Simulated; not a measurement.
A plane-wave DFT run (scalar-relativistic PAW potentials unless the input names others): input and command.

```yaml
crystal:
  lattice:
    - [0.0, 4.0035209815, 4.0035209815]
    - [4.0035209815, 0.0, 4.0035209815]
    - [4.0035209815, 4.0035209815, 0.0]
  atoms:
    - { symbol: rb, position: [0.25, 0.25, 0.25] }
    - { symbol: Rb, position: [0.75, 0.75, 0.75] }
    - { symbol: Pd, position: [0.0, 0.0, 0.0] }
basis:
  ecutwfc: 420
kpoints:
  mp_grid: { grid: [8, 8, 8] }
hamiltonian:
  xc: pbe
scf:
  occupations: { method: gaussian, width: 0.05 }
  max_iter: 60
output:
  forces: true
  eigenvalues: true
  stress: true
```

```bash
dft run input.yaml --threads 1 --pin off --max-ram 1331MiB --backend cpu --events-out ev --progress --plain --runs-dir out
```

Q: What will the program do with this input?

A: The program refuses it, because of an unknown element (crystal.atoms[0].symbol: "Rb" → "rb"). With the sound run's settings it is accepted.

Abridged log:
```
Error: YAML parse error: error: line 7 column 17: `rb` is not an element symbol (H … Og, case-exact)
 --> <input>:7:17
  |
5 |     - [4.0035209815, 4.0035209815, 0.0]
6 |   atoms:
7 |     - { symbol: rb, position: [0.25, 0.25, 0.25] }
  |                 ^ `rb` is not an element symbol (H … Og, case-exact)
8 |     - { symbol: Rb, position: [0.75, 0.75, 0.75] }
9 |     - { symbol: Pd, position: [0.0, 0.0, 0.0] }
  |
```